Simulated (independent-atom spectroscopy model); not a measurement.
## X-ray reflectivity of LiF / CuO / GaAs

Calculated: specular X-ray reflectivity by Parratt recursion with Névot-Croce roughness and Henke factors; no beam divergence or background; θ is the grazing angle of incidence, not 2θ. Photon energy 17479.3 eV; layers from the top.

```tsv
layer	density (g/cm³)	thickness (nm)	roughness of its top (nm)
LiF	2.6	13.8	0.14
CuO	5.51	45.2	0.73
GaAs	5.32	substrate	0.79
```

(θ (°), log₁₀ R): (0.060, 0.00), (0.070, 0.00), (0.080, 0.00), (0.090, 0.00), (0.100, -0.01), (0.110, -0.01), (0.120, -0.02), (0.130, -0.06), (0.140, -0.13), (0.150, -0.25), (0.160, -0.73), (0.170, -0.86), (0.180, -1.09), (0.190, -1.19), (0.200, -1.55), (0.210, -1.68), (0.220, -2.03), (0.230, -2.74), (0.240, -3.15), (0.250, -3.24), (0.260, -2.79), (0.270, -2.72), (0.280, -2.53), (0.290, -2.34), (0.300, -2.39), (0.310, -2.49), (0.320, -2.47), (0.330, -2.57), (0.340, -2.85), (0.350, -3.05), (0.360, -3.23), (0.370, -3.84), (0.380, -5.35), (0.390, -4.52), (0.400, -4.05), (0.410, -3.51), (0.420, -3.33), (0.430, -3.34), (0.440, -3.27), (0.450, -3.21)

The reflectivity stays below one half from 0.16° on. Away from its ends the grid shows 2 minima deeper than 0.02 in log₁₀ R, and log₁₀ R is -3.2 at 0.45°. Above the critical angle this step would barely resolve the fastest fringes.
